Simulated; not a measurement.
A starting guess for LaN:

```yaml
crystal:
  lattice:
    - [0.00000, 2.83964, 2.83964]
    - [2.83964, 0.00000, 2.83964]
    - [2.83964, 2.83964, 0.00000]
  atoms:
    - { symbol: N, position: [0.25000, 0.25000, 0.25000] }
    - { symbol: La, position: [0.00000, 0.00000, 0.00000] }
```

Problem. What pressure does DFT-PBE with PAW potentials find here?

Solution. -2.9 GPa.

Problem. Cell and atoms are relaxed under the start's symmetry. What changes?

Solution. The volume shrinks by 3.5 % and the energy changes by -7 meV/atom; space group F-43m. Structure at the end of this first relaxation, on a coarse k-mesh:
```yaml
crystal:
  lattice:
    - [0.00000, 2.80645, 2.80645]
    - [2.80645, 0.00000, 2.80645]
    - [2.80645, 2.80645, 0.00000]
  atoms:
    - { symbol: N, position: [0.25000, 0.25000, 0.25000] }
    - { symbol: La, position: [0.00000, 0.00000, 0.00000] }
```

The start of the workflow was typed in or built on a structure type; neither database checked (COD, Materials Project) lists it. COD files the formula under space group No. 225, so this cell is another polymorph or a model. Its standing as an ambient phase is unchecked. The PBE relaxation kept the symmetry of its start; whether a distortion lowers the energy is not shown. Spin–orbit coupling is left out wherever it is not named.

Potentials: the later of the program's two PAW sets.
